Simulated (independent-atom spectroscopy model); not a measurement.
Simulated ion backscattering from a thin film (Rutherford cross sections with L'Ecuyer screening, mean atomic weights, no energy loss or resonances); ideal resolution, and atoms about as light as the ion give no peak. Conditions: 2 MeV ⁴He ions, scattering angle 170°.

Q: Which composition gives this spectrum?

```
energy (keV)  relative intensity
        1131                 8.3
        1525                34.3
        1672               100.0
```

In this model the signal per atom, relative to the largest, is 0.125 for the peak at 1131, 0.514 for the peak at 1525, 1.00 for the peak at 1672.

A. YSi₃Ni
B. Y₂Si₅Ni₃
C. YSiNi
D. Y₃Si₂Ni₂

A: D. Assignments: 1131 Si, 1525 Ni, 1672 Y. Intensity over signal per atom gives Si 8.3/0.125 ≈ 67, Ni 34.3/0.514 ≈ 67, Y 100.0/1.00 ≈ 100, in the ratio 2 : 2 : 3.
